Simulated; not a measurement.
**Relaxation of MgSn2S8**

Theory: DFT PBE, scalar-relativistic, plane waves, PAW. Settings: 420 eV cutoff, 2×2×2 k-mesh, Gaussian smearing of 0.02 eV, no spin polarisation.

What was changed: Mg on a Sn site beside a Sn vacancy, charge +0, atoms relaxed.

In a supercell of 11 atoms the defect feels its periodic images.

Spin polarisation was left out.

Command:

```bash
dft run input.yaml --threads 4 --pin off --max-ram 8192MiB --backend cpu --events-out ev --progress --plain --runs-dir out
```

Input:

```yaml
crystal:
  lattice:
    - [0.0, 0.0, 6.8276762003]
    - [-3.7031249136, 6.4140004972, 0.0]
    - [-3.7031249136, -6.4140004972, 0.0]
  atoms:
    - { symbol: Mg, position: [0.0, 0.0, 0.5] }
    - { symbol: Sn, position: [0.0, 0.5, 0.5] }
    - { symbol: Sn, position: [0.0, 0.0, 0.0] }
    - { symbol: S, position: [0.2164499869, 0.1666666667, 0.3333333333] }
    - { symbol: S, position: [0.2164499869, 0.6666666667, 0.3333333333] }
    - { symbol: S, position: [0.2164499869, 0.1666666667, 0.8333333333] }
    - { symbol: S, position: [0.2164499869, 0.6666666667, 0.8333333333] }
    - { symbol: S, position: [0.7835500131, 0.8333333333, 0.1666666667] }
    - { symbol: S, position: [0.7835500131, 0.3333333333, 0.1666666667] }
    - { symbol: S, position: [0.7835500131, 0.8333333333, 0.6666666667] }
    - { symbol: S, position: [0.7835500131, 0.3333333333, 0.6666666667] }
basis:
  ecutwfc: 420
  xc_grid: 2
kpoints:
  mp_grid: { grid: [2, 2, 2], shift: [0.0, 0.0, 0.0] }
hamiltonian:
  xc: pbe
scf:
  occupations: { method: gaussian, width: 0.02 }
output:
  forces: true
  stress: false
  eigenvalues: true
  write_density: true
  write_potential: true
  elf: true
  volumetric_format: npy
relax:
  adjacent_minimum: "off"
  f_tol: 0.02
  max_steps: 60
```

F is the free energy.

Steps:

```
step F − F(1) (eV) largest force component (eV/Å)
   1         0.0000                           0.169
   2        -0.0325                           0.143
   3        -0.1265                           0.208
   4        -0.3235                           0.261
   5        -0.6652                           0.500
   6        -1.4754                           1.119
   7        -2.7641                           1.871
   8        -4.2669                           0.898
   9        -4.7275                           1.517
  10        -4.8956                           0.655
  11        -4.9779                           0.104
  12        -4.9819                           0.031
  13        -4.9822                           0.013
```

Relaxed structure:

```
CELL_PARAMETERS angstrom
0.00000 0.00000 6.82768
-3.70312 6.41400 0.00000
-3.70312 -6.41400 0.00000
ATOMIC_POSITIONS crystal
Mg 0.00000 0.00000 0.50000
Sn 0.00000 0.50000 0.50000
Sn 0.00000 0.00000 0.00000
S 0.21640 0.16429 0.33571
S 0.12500 0.63221 0.21415
S 0.12500 0.28585 0.86779
S 0.25227 0.73904 0.76096
S 0.87500 0.71415 0.13221
S 0.74773 0.26096 0.23904
S 0.78360 0.83571 0.66429
S 0.87500 0.36779 0.78585
```

It takes space group C2/m (No. 12, monoclinic). The conventional cell has a = 12.828 Å, b = 7.406 Å, c = 6.828 Å, α = 90.00°, β = 90.00°, γ = 90.00°. Around Mg (site symmetry 2/m) lie 6 S at 2.57 to 2.62 Å. Sn (site symmetry -1) is surrounded by 6 S at 2.53 to 2.87 Å. S (site symmetry m) is surrounded by 1 Mg at 2.57 Å and 2 Sn at 2.61 Å. S (site symmetry 1) is surrounded by 1 S at 2.00 Å. S (site symmetry m) has 2 Sn at 2.53 Å as nearest neighbours.

The run converged. Time: 22 s on 4 threads of Arm Neoverse V2 (shared host), peak memory 0.8 GiB.